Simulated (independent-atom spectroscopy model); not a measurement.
Calculated: specular X-ray reflectivity by Parratt recursion with Névot-Croce roughness and Henke factors; no beam divergence or background; θ is the grazing angle of incidence, not 2θ. Photon energy 10000 eV (λ = 1.2398 Å).

Question: A film of Rh lies on MgO (density 3.58 g/cm³, roughness 0.31 nm). What thickness, density and surface roughness give this curve?

| θ (°) | log₁₀ R |
| --- | --- |
| 0.1 | -0.01 |
| 0.15 | -0.02 |
| 0.2 | -0.03 |
| 0.25 | -0.05 |
| 0.3 | -0.07 |
| 0.35 | -0.13 |
| 0.4 | -0.38 |
| 0.45 | -1.58 |
| 0.5 | -1.33 |
| 0.55 | -1.30 |
| 0.6 | -1.87 |
| 0.65 | -3.29 |
| 0.7 | -2.20 |
| 0.75 | -2.07 |
| 0.8 | -2.40 |
| 0.85 | -3.45 |
| 0.9 | -3.39 |
| 0.95 | -2.79 |
| 1 | -2.80 |
| 1.05 | -3.21 |
| 1.1 | -4.48 |
| 1.15 | -3.81 |
| 1.2 | -3.38 |
| 1.25 | -3.42 |
| 1.3 | -3.81 |
| 1.35 | -4.61 |
| 1.4 | -4.25 |
| 1.45 | -3.92 |
| 1.5 | -3.95 |
| 1.55 | -4.26 |
| 1.6 | -4.73 |
| 1.65 | -4.62 |
| 1.7 | -4.41 |
| 1.75 | -4.43 |
| 1.8 | -4.65 |
| 1.85 | -4.93 |
| 1.9 | -4.95 |
| 1.95 | -4.84 |
| 2 | -4.86 |
| 2.05 | -5.01 |
| 2.1 | -5.19 |
| 2.15 | -5.25 |
| 2.2 | -5.23 |
| 2.25 | -5.26 |
| 2.3 | -5.36 |
| 2.35 | -5.49 |
| 2.4 | -5.56 |
| 2.45 | -5.59 |
| 2.5 | -5.63 |
| 2.55 | -5.71 |
| 2.6 | -5.80 |
| 2.65 | -5.88 |
| 2.7 | -5.93 |
| 2.75 | -5.98 |
| 2.8 | -6.05 |
| 2.85 | -6.13 |
| 2.9 | -6.20 |
| 2.95 | -6.26 |
| 3 | -6.33 |
| 3.05 | -6.39 |

Answer: The curve was made with thickness 13.6 nm, density 12.14 g/cm³ and roughness 0.7 nm. In a fit the fringe spacing fixes the thickness, the fringe contrast, and the critical angle where the film's is the higher one, the density, and the decay at high angle the roughness. Three successive clear minima on this grid, from 1.6° to 2.15°, give λ/(2Δsin θ) ≈ 13 nm without a refraction correction.
